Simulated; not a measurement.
Given:

Starting cell, ZrN (rock salt):

```
ZrN
1.0
    0.00000     2.29737     2.29737
    2.29737     0.00000     2.29737
    2.29737     2.29737     0.00000
N Zr
1 1
Direct
  0.00000   0.00000   0.00000
  0.50000   0.50000   0.50000
```

Scan: atom 2 (Zr, nearest neighbour N at 2.297 Å; its periodic images, 3.2 Å or more away, move with it) is displaced along Cartesian z, direction (0.000, 0.000, 1.000) in Cartesian axes, by s. The other atoms stay.

Level of theory: PBE (plane waves to 420 eV, PAW, scalar-relativistic). k mesh 14×14×14 (Γ-centred), Fermi-Dirac smearing 0.05 eV. Energies are smeared free energies. Left out: 4 of 11 points, with atoms too close for the PAW data. With partly filled bands, energies and forces of such displacements shift with the k mesh and the smearing. ZrN is run without spin polarisation. ZrN was relaxed with its symmetry unable to fall. The zero of ΔE is the undisplaced structure.

The scan covers s from -0.414 to 0.414 Å in 7 points.

Is the energy the same for equal positive and negative displacements?

Even: the same for both signs. With its periodic images moving along, the atom's site symmetry in this cell is m-3m.

What force acts on the atom along the line at s = -0.414 Å?

5.15 eV/Å.

What is the force constant k = d²E/ds² of this move at s = 0?

9.93 eV/Å².

With two atoms in the cell this is the zone-centre optical mode. What wavenumber follows?

472 cm⁻¹.

(For displaced atoms, the force is minus the slope of the energy, and its curvature is a force constant, which sets phonon frequencies.)
